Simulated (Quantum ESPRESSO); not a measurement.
**Electric field gradients in CsH (changed cell)**

```
CELL_PARAMETERS angstrom
      0.00000     3.20721     3.15934
      3.20721     0.00000     3.15934
      3.20721     3.20721     0.00000
ATOMIC_POSITIONS crystal
  Cs 0.00000 0.00000 0.00000
  H  0.50000 0.50000 0.50000
```
The cell was made here from a computed Materials Project entry: strained by -1 % along the cube axis and by +0.5 % across it, atoms relaxed (PBE without dispersion, pw.x of a modified build of Quantum ESPRESSO, symmetry kept). The parent is CsH in Fm-3m; whether this form has been observed was not checked. Stability against distortions was not tested.

Convention: |Vzz| is the largest principal value, η_Q = (Vxx − Vyy)/Vzz, |C_Q| = |eQVzz/h|. Cores are frozen. Cs had no test against all-electron runs. Spin–orbit coupling is left out, a limit on Cs. The structure is static (0 K, no zero-point motion).

Quadrupole moments taken as inputs (sizes, barn, from the tables of PySCF and pymatgen): ¹³³Cs 0.00343, ²H 0.00286.

**Question.** What do the calculations give at each independent site (field gradients by PBE PAW (JTH datasets; density from pw.x of Quantum ESPRESSO, gradients reconstructed from it by a script), 30 Ha, k-mesh 6×6×6 through Γ)?

**Answer.** 
```csv
site,site symmetry,Vzz (a.u.),η_Q,∣C_Q∣ (MHz)
Cs (atom 1),4/mmm,-0.109,0.00,0.088 (¹³³Cs)
H (atom 2),4/mmm,under 0.02,–,under 0.013 (²H)
```
